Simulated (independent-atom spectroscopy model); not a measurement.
## X-ray reflectivity of WSe₂ / ZnSe / Hf / Si

Simulated: specular X-ray reflectivity by Parratt recursion with Névot-Croce roughness and Henke factors; no beam divergence or background; θ is the grazing angle of incidence, not 2θ. Photon energy 6930.3 eV; layers from the top.

```csv
layer,density (g/cm³),thickness (nm),roughness of its top (nm)
WSe₂,7.97,14.5,0.64
ZnSe,5.05,4.43,0.27
Hf,11.47,8.74,0.14
Si,2.33,substrate,0.21
```

```
θ (°)  log₁₀ R
 0.09    -0.01
 0.13    -0.02
 0.17    -0.03
 0.21    -0.04
 0.25    -0.05
 0.29    -0.06
 0.33    -0.08
 0.37    -0.12
 0.41    -0.23
 0.45    -1.07
 0.49    -0.46
 0.53    -0.67
 0.57    -1.65
 0.61    -1.16
 0.65    -1.06
 0.69    -1.45
 0.73    -2.16
 0.77    -2.18
 0.81    -2.63
 0.85    -2.99
 0.89    -1.98
 0.93    -1.78
 0.97    -1.97
 1.01    -2.64
 1.05    -3.13
 1.09    -2.50
 1.13    -2.50
 1.17    -3.01
 1.21    -4.87
 1.25    -3.19
 1.29    -3.08
 1.33    -3.67
 1.37    -4.06
 1.41    -3.10
 1.45    -2.91
 1.49    -3.07
 1.53    -3.38
 1.57    -3.22
 1.61    -2.98
 1.65    -2.98
```

The reflectivity stays below one half from 0.45° on. Away from its ends the grid shows 7 minima deeper than 0.02 in log₁₀ R, and log₁₀ R is -3.0 at 1.65°.
